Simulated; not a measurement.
SnGe:
```yaml
crystal:
  lattice:
    - [4.29960, 0.00000, 0.00000]
    - [0.00000, 4.32972, 0.00000]
    - [0.00000, 0.00000, 6.15807]
  atoms:
    - { symbol: Ge, position: [0.75000, 0.00000, 0.89092] }
    - { symbol: Ge, position: [0.25000, 0.00000, 0.10908] }
    - { symbol: Sn, position: [0.25000, 0.50000, 0.35691] }
    - { symbol: Sn, position: [0.75000, 0.50000, 0.64309] }
```

Relaxed with PBEsol. Special points in fractions of this cell's reciprocal vectors: Γ (0.000, 0.000, 0.000); X (0.500, 0.000, 0.000); S (0.500, 0.500, 0.000); Y (0.000, 0.500, 0.000); Z (0.000, 0.000, 0.500); U (0.500, 0.000, 0.500); R (0.500, 0.500, 0.500); T (0.000, 0.500, 0.500).

### Question
List the band energies nearest the Fermi level at these points for PBEsol in a plane-wave PAW code.

### Answer
In eV from the Fermi level; about four levels below and three above (degenerate sets whole), none deeper than 8.9 eV; points with the same levels are listed once.

```json
[
 {"k": "Γ", "below": "-8.00 -2.74 -2.68 -0.92", "above": "0.02 0.10 0.33"},
 {"k": "X", "below": "-3.30 -3.30 -1.27 -1.27", "above": "1.67 1.67 4.24 4.24"},
 {"k": "S", "below": "-2.77 -2.77 -2.49 -2.49", "above": "0.63 0.63 0.90 0.90"},
 {"k": "Y", "below": "-3.50 -3.13 -1.88 -0.50", "above": "0.77 2.72 3.86"},
 {"k": "Z", "below": "-2.28 -2.01 -1.43 -1.02", "above": "0.75 0.94 2.17"},
 {"k": "U", "below": "-1.19 -1.19 -0.09 -0.09", "above": "3.45 3.45 3.54 3.54"},
 {"k": "R", "below": "-3.34 -3.34 -3.30 -3.30", "above": "3.52 3.52 3.74 3.74"},
 {"k": "T", "below": "-1.20 -1.17 -0.67 -0.34", "above": "0.64 3.02 3.40"}
]
```

Space group Pmma. The start of the workflow was typed in or built on a structure type; neither database checked (COD, Materials Project) lists it. Whether it is the stable phase at ambient conditions was not checked. The PBEsol relaxation kept the symmetry of its start; its stability against distortions is not shown here. Scalar-relativistic: spin–orbit coupling is off unless named, which matters more the heavier the elements.

Potentials: the earlier of the program's two PAW sets. The files were generated under PBE; for other functionals the program regenerates the frozen cores, and for LDA and PBEsol the local potential too.
